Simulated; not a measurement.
Ti2NS2:
```xyz
5
Lattice="3.1740 0.0000 0.0000 -1.5870 2.7488 0.0000 0.0000 0.0000 37.0000" Properties=species:S:1:pos:R:3 pbc="T T F"
S      0.0000     1.8325    15.8099
Ti     1.5870     0.9163    17.3273
N      0.0000     0.0000    18.5000
Ti     0.0000     1.8325    19.6727
S      1.5870     0.9163    21.1901
```
Free-standing layer in the xy plane with vacuum along z and no interaction between images.

In-plane strain on the r²SCAN+D4-relaxed layer, atoms relaxed; the unnamed program at the r²SCAN+D4 level (PAW). Strained cells keep their symmetry and size, so buckling under compression is not allowed; words on stability below refer to the unstrained layer.

```tsv
strain x / y (%)	ΔE (meV/atom)	tension xx (N/m)	tension yy (N/m)	thickness (Å)	work function (eV)
-4 / -4	50.6	-12.50	-12.50	5.52	5.74
-2 / -2	12.1	-5.85	-5.85	5.45	5.82
-1 / 0	1.2	-2.22	-0.52	5.40	5.86
0 / 0	0.0	0.00	0.00	5.38	5.88
1 / 0	1.1	2.07	0.50	5.36	5.90
2 / 2	11.1	4.91	4.91	5.32	5.94
4 / 4	42.6	8.98	8.98	5.25	5.98
```

Space group P-3m1 (M2XT2 MXene (fcc sites)-type). The layer was typed in or built on a layer type; whether it exists free-standing was not checked. The r²SCAN+D4 relaxation kept the symmetry of its start; whether a distortion lowers the energy is not shown. The workflow began spin-polarised and lost its moments.

Potentials: the later of the program's two PAW sets.
